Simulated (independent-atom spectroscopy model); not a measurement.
Simulated: angle-resolved photoelectron peak ratio of a uniform film on a substrate, with effective attenuation lengths from TPP-2M inelastic mean free paths (nominal band gaps) corrected for elastic scattering by the single-scattering albedo, Dirac-Hartree-Slater cross sections, magic-angle geometry in the dipole approximation. Angles are from the surface normal. Film LiF (2.5 g/cm³) on Si (2.33 g/cm³), photon energy 5414.7 eV, peaks F 1s (film) and Si 1s (substrate).

Attenuation lengths: 13.8 nm for the film peak in the film, 10.9 nm for the substrate peak in the film and 6.42 nm in the substrate.

Problem. The model is R = R∞·[1 − exp(−d/(L_f cos θ))]/exp(−d/(L_s cos θ)), with L_f and L_s the lengths of the film and substrate peaks in the film, and R∞ = 0.4472 the ratio of the two bulk signals. How thick is the film?

```
emission angle (°)  film/substrate ratio
                 0                  3.36
                10                  3.49
                20                  3.96
                30                  4.96
                40                  7.17
                45                  9.30
                50                  13.0
                55                  20.1
```

Solution. d = 24 nm. At normal emission 1 − exp(−d/L_f) = 0.823 and exp(−d/L_s) = 0.110, which gives R ≈ 3.36.
